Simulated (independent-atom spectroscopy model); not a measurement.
**Er₃Ni₇B₂: ion backscattering**

Material: Er₃Ni₇B₂, density 10.123 g/cm³ (from a DFT-relaxed cell). Calculated for a thin film: kinematic factor at the mean atomic weight, Rutherford cross section in the laboratory frame with L'Ecuyer screening, area = atoms × cross section. Energy loss, isotope splitting and nuclear resonances are left out, resolution is ideal, and atoms about as light as the ion give no peak.

Input settings:

```yaml
task: "rbs"
elements: ["Er", "Ni", "B"]
counts: [3, 7, 2]
density: 10.123   # g/cm^3
ion: "He"
ion_energy: 1.0   # MeV
scattering_angle: 170   # deg
```

Conditions: 1 MeV ⁴He ions, scattering angle 170°.

| energy (keV) | assignment | relative intensity | kinematic factor | cross section (b/sr) |
| --- | --- | --- | --- | --- |
| 214 | B | 0.28 | 0.2136 | 0.0983 |
| 763 | Ni | 40.0 | 0.7625 | 4.05 |
| 909 | Er | 100.0 | 0.9094 | 23.6 |
